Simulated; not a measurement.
Starting cell, PbS (rock salt):

```
PbS
1.0
    0.00000     5.84567     5.84567
    2.92284     2.92284     5.84567
    2.92284     2.92284     0.00000
Pb S
2 2
Cartesian
  0.00000   0.00000   0.00000
  2.92284   5.84567   2.92284
  2.92284   2.92284   2.92284
  2.92284   5.84567   5.84567
```

A phonon eigenvector at X = (0.5, 0.5, 0.0) is frozen into this cell: atom i moves by Q times the vector below, so Q is the largest atomic displacement, in Å. The cell is held. It is one choice among 2 degenerate patterns. (q is in reciprocal vectors of the primitive cell; the cell shown is doubled to hold the pattern.)

| atom | x | y | z |
|---|---|---|---|
| Pb1 | 0.000 | -1.000 | 0.000 |
| Pb2 | 0.000 | 1.000 | 0.000 |
| S3 | 0.000 | 0.510 | 0.000 |
| S4 | 0.000 | -0.510 | 0.000 |

Method: LDA (plane waves to 420 eV, PAW, scalar-relativistic). k mesh 14×14×14 (Γ-centred), Fermi-Dirac smearing 0.05 eV. Energies are smeared free energies. PbS was relaxed with its symmetry unable to fall. Spin-orbit coupling is left out, though Pb is heavy. The relaxation of PbS began in Pnma and ended in this group. The zero of ΔE is the undisplaced structure.

```json
[
 {"Q (Å)": "-0.180", "ΔE (meV/cell)": "47.8"},
 {"Q (Å)": "-0.150", "ΔE (meV/cell)": "32.9"},
 {"Q (Å)": "-0.120", "ΔE (meV/cell)": "withheld"},
 {"Q (Å)": "-0.090", "ΔE (meV/cell)": "11.7"},
 {"Q (Å)": "-0.060", "ΔE (meV/cell)": "5.2"},
 {"Q (Å)": "-0.030", "ΔE (meV/cell)": "1.3"},
 {"Q (Å)": "0.000", "ΔE (meV/cell)": "0.0"},
 {"Q (Å)": "0.030", "ΔE (meV/cell)": "1.3"},
 {"Q (Å)": "0.060", "ΔE (meV/cell)": "5.2"},
 {"Q (Å)": "0.090", "ΔE (meV/cell)": "11.7"},
 {"Q (Å)": "0.120", "ΔE (meV/cell)": "withheld"},
 {"Q (Å)": "0.150", "ΔE (meV/cell)": "32.9"},
 {"Q (Å)": "0.180", "ΔE (meV/cell)": "47.8"}
]
```

Question: Fit an even polynomial form (powers 2, 4) to the given rows and predict ΔE at Q = 0.120.

Answer: Least squares on the 11 given rows: ΔE = (1434)·Q² + (1262)·Q⁴, in meV/cell with Q in Å; root-mean-square residual 0.01 meV/cell. At 0.120 the fit gives 20.9 meV/cell; the calculation gives 20.9 meV/cell, the same to the digits shown. The quadratic term alone would give 20.6 meV/cell.

(A displaced cell: forces are minus the slopes of the energy, force constants its curvatures, and phonons follow from these.)
